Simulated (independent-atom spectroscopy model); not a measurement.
## X-ray reflectivity of V / Co / HfN / Cu / MgO

Calculated: specular X-ray reflectivity by Parratt recursion with Névot-Croce roughness and Henke factors; no beam divergence or background; θ is the grazing angle of incidence, not 2θ. Photon energy 8047.8 eV; layers from the top.

```tsv
layer	density (g/cm³)	thickness (nm)	roughness of its top (nm)
V	5.26	6.48	0.96
Co	8.43	10.9	0.52
HfN	12.17	2.56	0.33
Cu	8.16	10.5	0.84
MgO	3.58	substrate	0.98
```

(θ (°), log₁₀ R): (0.080, -0.02), (0.110, -0.03), (0.140, -0.04), (0.170, -0.05), (0.200, -0.07), (0.230, -0.08), (0.260, -0.11), (0.290, -0.14), (0.320, -0.19), (0.350, -0.30), (0.380, -0.57), (0.410, -1.47), (0.440, -1.74), (0.470, -2.78), (0.500, -2.51), (0.530, -2.76), (0.560, -2.79), (0.590, -1.89), (0.620, -1.74), (0.650, -1.94), (0.680, -2.49), (0.710, -2.98), (0.740, -2.75), (0.770, -2.78), (0.800, -2.82), (0.830, -2.61), (0.860, -2.48), (0.890, -2.54), (0.920, -2.82), (0.950, -3.36), (0.980, -3.94), (1.010, -3.79), (1.040, -3.78), (1.070, -4.00), (1.100, -4.31), (1.130, -4.52), (1.160, -4.44), (1.190, -4.02), (1.220, -3.69), (1.250, -3.55), (1.280, -3.57), (1.310, -3.75), (1.340, -4.10), (1.370, -4.65), (1.400, -5.26), (1.430, -5.33), (1.460, -5.09), (1.490, -4.77), (1.520, -4.51), (1.550, -4.39), (1.580, -4.38), (1.610, -4.48), (1.640, -4.65), (1.670, -4.87), (1.700, -5.10), (1.730, -5.30), (1.760, -5.46), (1.790, -5.66), (1.820, -5.98), (1.850, -6.36)

The reflectivity stays below one half from 0.38° on. Away from its ends the grid shows 7 minima deeper than 0.02 in log₁₀ R, and log₁₀ R is -6.4 at 1.85°.
